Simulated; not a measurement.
KCl (rock salt, space group No. 225) under volume change, LDA (plane waves, PAW), scaled uniformly.

```csv
V (Å³/atom),E − E(relaxed) (meV/atom),P (GPa),gap on the k-mesh (eV)
25.518,20.8,2.90,5.49
26.360,8.6,1.75,5.35
27.201,2.0,0.80,5.23
28.042,0.0,0.00,5.11
28.883,1.8,-0.67,5.00
29.725,6.8,-1.22,4.90
30.566,14.5,-1.68,4.81
```

### Question
What does a third-order Birch–Murnaghan fit give for V₀, B₀ and B′?

### Answer
V₀ = 28.04 Å³/atom, B₀ = 24.2 GPa, B′ = 5.0.

### Question
How does the gap respond to pressure near equilibrium?

### Answer
dE_g/d ln V ≈ -3.8 eV, so dE_g/dP = −(dE_g/d ln V)/B₀ ≈ 160 meV/GPa (for the gap sampled on this mesh).

Space group Fm-3m (rock salt). The LDA relaxation kept the symmetry of its start; phonons on a q-mesh show no instability.

Potentials: the later of the program's two PAW sets.
